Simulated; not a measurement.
Here is the system:

ZrO2:
```
ZrO2
1.0
   10.40298     0.00000     0.00000
    0.00000     3.48651     0.00000
    0.00000     0.00000     3.77177
Zr O
4 8
Cartesian
  9.15641   2.61488   2.83349
  1.24657   0.87163   0.93828
  6.44805   0.87163   0.94760
  3.95492   2.61488   2.82417
  2.24649   2.61488   1.45969
  8.15649   0.87163   2.31209
  2.95500   0.87163   3.34557
  7.44798   2.61488   0.42620
  4.91582   2.61488   0.97620
  5.48716   0.87163   2.79557
  0.28567   0.87163   2.86208
 10.11731   2.61488   0.90969
```

This is the r²SCAN-relaxed structure. x, y and z are the axes in which the lattice vectors are written.

Q: All from r²SCAN in a plane-wave PAW code, unless another level is named. Give the formation energy from the elements (no fitted shifts).

A: -3.69 eV/atom.

Q: Give the smallest direct gap on the standard path.

A: 4.34 eV.

Q: Give the electron effective mass with spin–orbit coupling.

A: 0.84, 0.93, 6.8 mₑ (principal values).

Q: Give the valence-band maximum.

A: at Γ.

Q: What about the conduction-band minimum?

A: off the standard path, at k = (0.401, 0.307, 0.000).

Space group Pnma. The first step of the workflow began from a Materials Project structure, measured or hypothetical; the Crystallography Open Database copy checked does not list it. It is not the phase usual at ambient conditions (space group No. 14). The cell was relaxed with r²SCAN under the symmetry of its start; its stability against distortions is not shown here. The run is not spin-polarised. The references are the lowest solids computed at this level, not always the standard phases (solids in place of the gases). Spin–orbit coupling is left out wherever it is not named.

Potentials: the later of the program's two PAW sets.
